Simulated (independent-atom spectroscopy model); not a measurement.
**NdInPt: electron backscattering and penetration**

Material: NdInPt, density 10.886 g/cm³ (from a DFT-relaxed cell). Monte Carlo simulation with 6000 electron tracks, free-atom Dirac elastic cross sections and the Joy-Luo stopping power; no straggling, secondaries or channelling.

Input settings:

```yaml
task: "sem"
elements: ["Nd", "In", "Pt"]
counts: [1, 1, 1]
density: 10.886   # g/cm^3
beam_energy: [2, 3, 25]   # keV
tilt: 0   # deg
```

Beam tilt 0° from the normal.

```csv
beam (keV),backscatter coefficient,mean exit energy / beam energy,depth holding 99 % of tracks (nm),median deposition depth (nm),radius holding 90 % of exits (nm)
2,0.41,0.73,35,9.4,14
3,0.43,0.74,57,16,26
25,0.45,0.77,1300,370,650
```

Run: 0.92 s of CPU time on 1 thread of Intel(R) Xeon(R) Processor @ 2.60GHz (shared host), peak memory 0.87 GiB.
